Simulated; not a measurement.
Relaxed hypothetical WGe₂ (fluorite type, space group Fm-3m):

```yaml
crystal:
  lattice:
    - [0.00000, 6.07811, 6.07811]
    - [3.03905, 0.00000, 3.03905]
    - [3.03905, 3.03905, 0.00000]
  atoms:
    - { symbol: W, position: [0.00000, 0.00000, 0.00000] }
    - { symbol: W, position: [0.50000, 0.00000, 0.00000] }
    - { symbol: Ge, position: [0.12500, 0.25000, 0.25000] }
    - { symbol: Ge, position: [0.62500, 0.25000, 0.25000] }
    - { symbol: Ge, position: [0.37500, 0.75000, 0.75000] }
    - { symbol: Ge, position: [0.87500, 0.75000, 0.75000] }
```

The numbers are results of r2SCAN (plane waves to 500 eV, PAW, scalar-relativistic), not measurements. k mesh 11×11×11 (Γ-centred), Fermi-Dirac smearing 0.05 eV. With partly filled bands, energies and forces of such displacements shift with the k mesh and the smearing. Spin-orbit coupling is left out, though W is heavy. WGe2 is run without spin polarisation. WGe2 was placed on the fluorite prototype; in this space group it isn't among the measured cells at hand, so it is a hypothetical phase, unless it forms under other conditions. WGe2 was relaxed with its symmetry unable to fall.

One atom of the cell was then moved (with its periodic images), all else fixed, and the forces (eV/Å) came out as:

```json
[
 {"atom": "W1", "Fx": "0.577", "Fy": "0.324", "Fz": "0.324"},
 {"atom": "W2", "Fx": "-0.257", "Fy": "-0.001", "Fz": "-0.001"},
 {"atom": "Ge3", "Fx": "0.218", "Fy": "0.258", "Fz": "0.258"},
 {"atom": "Ge4", "Fx": "0.094", "Fy": "0.041", "Fz": "0.041"},
 {"atom": "Ge5", "Fx": "0.010", "Fy": "0.015", "Fz": "0.015"},
 {"atom": "Ge6", "Fx": "-0.642", "Fy": "-0.637", "Fz": "-0.637"}
]
```

Q: Which atom was moved, and by which vector (Å)?

A: Ge6, by (0.09, 0.09, 0.09), 0.16 Å in all.

(For displaced atoms, the force is minus the slope of the energy, and its curvature is a force constant, which sets phonon frequencies.)
